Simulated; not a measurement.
## CoSi₂ in P6/mmm

```cif
data_CoSi2
_chemical_formula_sum 'Co1 Si2'
_space_group_name_H-M_alt 'P6/mmm'
_space_group_IT_number 191
_space_group_name_Hall '-P 6 2'
_cell_length_a 3.97534
_cell_length_b 3.97534
_cell_length_c 4.70606
_cell_angle_alpha 90.000
_cell_angle_beta 90.000
_cell_angle_gamma 120.000
loop_
_atom_site_label
_atom_site_type_symbol
_atom_site_symmetry_multiplicity
_atom_site_Wyckoff_symbol
_atom_site_fract_x
_atom_site_fract_y
_atom_site_fract_z
_atom_site_occupancy
Co1 Co 1 a 0.00000 0.00000 0.00000 1
Si1 Si 2 d 0.33333 0.66667 0.50000 1
```

### Question
What layers does a cut along (101) meet, and what is the surface unit cell?

### Answer
Surface mesh 3.975 Å × 6.160 Å, angle 108.8°, area 23.18 Å². The stacking repeats (up to a lateral shift) every 2.779 Å. Layers (atoms within 0.1 Å grouped), per mesh:

```json
[
 {"layer": "1", "height (Å)": "0.00", "atoms": "Si", "gap to next (Å)": "0.46"},
 {"layer": "2", "height (Å)": "0.46", "atoms": "Co", "gap to next (Å)": "0.46"},
 {"layer": "3", "height (Å)": "0.93", "atoms": "Si", "gap to next (Å)": "1.85"}
]
```

Cell and atoms are relaxed ones (PBE+D3(BJ), magnetic, in a state not proven the lowest). These elements were put into this structure type; it need not be a real phase. By spglib and pymatgen, symprec 0.01 Å.
